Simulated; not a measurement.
Polymorphs of Ga$_{2}$O$_{3}$, each relaxed with DFT-r²SCAN with PAW potentials:

A: corundum (R-3c), a = 4.985 Å, b = 4.985 Å, c = 13.441 Å, α = 90.00°, β = 90.00°, γ = 120.00°

B: C2/m, a = 12.255 Å, b = 3.039 Å, c = 5.808 Å, α = γ = 90.00°, β = 103.81°

C: bixbyite (Ia-3), a = b = c = 9.264 Å, α = β = γ = 90.00°

D: La2O3 or Ni2Al3 type (P-3m1), a = 2.991 Å, b = 2.991 Å, c = 6.843 Å, α = 90.00°, β = 90.00°, γ = 120.00°

Task: Put the candidates in order of energy per atom at 0 K, lowest first, for r²SCAN.

Result: B (+0 meV/atom), A (+18 meV/atom), C (+34 meV/atom), D (+179 meV/atom)

Task: Give each one's gap.

Result: A 3.55 eV; B 3.02 eV; C 3.25 eV; D 3.12 eV.

Constructed cells (a structure type filled with these elements, in neither database checked): C; D. Not the usual ambient phase: A; C; D. Unstable at this level: D. All cells were relaxed under the symmetry of their starts (and spin orders); stability against distortions was not tested throughout. Spin–orbit coupling is left out wherever it is not named.

Energies hold the estimated change up to a 700 eV cutoff; steps of a few meV lie near the error of the meshes.

Potentials: the later of the program's two PAW sets.
